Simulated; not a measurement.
Cd$_{2}$SnO$_{4}$:
```
CELL_PARAMETERS angstrom
      5.57059     0.00000     0.00000
      0.00000     9.92991     0.00000
      0.00000     0.00000     3.19931
ATOMIC_POSITIONS crystal
  Cd 0.06037 0.32358 0.50000
  Cd 0.93963 0.67642 0.50000
  Cd 0.56037 0.17642 0.50000
  Cd 0.43963 0.82358 0.50000
  Sn 0.00000 0.00000 0.00000
  Sn 0.50000 0.50000 0.00000
  O  0.13494 0.80678 0.00000
  O  0.86506 0.19322 0.00000
  O  0.63494 0.69322 0.00000
  O  0.36506 0.30678 0.00000
  O  0.26296 0.53913 0.50000
  O  0.73704 0.46087 0.50000
  O  0.76296 0.96087 0.50000
  O  0.23704 0.03913 0.50000
```

This is the PBEsol-relaxed structure. x, y and z are the axes in which the lattice vectors are written.

Question: All from PBEsol (plane waves, PAW), unless another level is named. Estimate the Debye temperature from the elastic constants.

Answer: 358 K.

Question: And the elastic constants (relaxed ions, GPa)?

Answer: C11 = 257, C22 = 178, C33 = 264, C12 = 128, C13 = 97.3, C23 = 105, C44 = 52.6, C55 = 23.4, C66 = 60.1.

Space group Pbam. The workflow started from a Materials Project entry (that database holds measured and hypothetical structures alike); the Crystallography Open Database files this formula in space group No. 55, but the cells were not matched. Its standing as an ambient phase is unchecked. Symmetry was held in the PBEsol relaxation; its stability against distortions is not shown here. Spin–orbit coupling is left out wherever it is not named.

Potentials: the later of the program's two PAW sets.
